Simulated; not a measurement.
### Question
Each is relaxed and computed with DFT-LDA with PAW potentials. Which is the only one with a gap?
A) Be2B, fluorite or antifluorite type
B) WC, rock salt
C) Mo2C, P-3m1 (Mo on 2d, C on 1b)
D) Be2C, fluorite or antifluorite type

### Answer
D, Be2C, fluorite or antifluorite type. Be2C: gap 1.20 eV (indirect); Be2B: metal; WC: metal; Mo2C: metal. Not the usual ambient phase: WC, rock salt. Standing as an ambient phase not checked: Be2B, fluorite or antifluorite type; Mo2C, P-3m1 (Mo on 2d, C on 1b). All cells were relaxed under the symmetry of their starts (and spin orders); stability against distortions was not tested throughout. Rows with no word on spin ran without spin polarisation. Scalar-relativistic: spin–orbit coupling is off unless named, which matters more the heavier the elements.

Potentials: the later of the program's two PAW sets.
